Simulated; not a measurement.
Start of a relaxation of LuScO₃:

```
CELL_PARAMETERS angstrom
3.91063 0.00000 0.00000
0.00000 3.91063 0.00000
0.00000 0.00000 3.91063
ATOMIC_POSITIONS crystal
Lu 0.00000 0.00000 0.00000
Sc 0.50000 0.50000 0.50000
O 0.00000 0.50000 0.00000
O 0.50000 0.00000 0.00000
O 0.00000 0.00000 0.50000
```

Theory: DFT PBE, scalar-relativistic, plane waves, PAW. Cutoff 420 eV, Gaussian smearing, Γ-centred meshes. Cell and atoms relax first on a coarse mesh and then on a finer one. In between, the cell is made exact in the group found at 0.06 Å. In metals the finer mesh still leaves noise of several meV/atom or more. The steps can't lower the symmetry of their start. No spin polarisation in the relaxation; trial moments died out in a coarse test.

A guess keeps its type if space group and coordination stay and the shape of the cell changes little (axis ratios within about 15 %, angles within 6°); the volume may change.

Task: Does this structure survive the relaxation?

Result: It keeps its type: symmetry leaves only the cell edge free. The symmetry stays Pm-3m (No. 221). The end has the cubic perovskite type. The volume per atom grows by 22.3 %, from 12.0 to 14.6 Å³. The shortest distance goes from 1.96 Å (Lu–O) to 2.09 Å (Lu–O). Counting neighbours within 15 % of an atom's shortest distance, the start has Lu 6, O 2, Sc 12 and the end Lu 6, O 2, Sc 12.

The last run used a 10×10×10 mesh for its 5-atom cell and Gaussian smearing of 0.10 eV. A structure relaxed within its symmetry needn't be a true minimum. Another cell of LuScO3 relaxed alike, in Cc, lies 1.11 eV/atom lower, so this cell isn't the stable form at this level.

Wall-clock times, where recorded: PBE single point (2 runs, 5 atoms), 2.3 to 8.3 s each; PBE cell relaxation (3 runs, 5 to 10 atoms), 16 s to 11 min each. They ran on one thread of Arm Neoverse V1. Launch command: `dft run input.yaml --threads 1 --pin off --max-ram 2560MiB --backend cpu --events-out ev --progress --plain --runs-dir out`. This isn't a like-for-like benchmark. The hosts were shared, and the program was a development build.
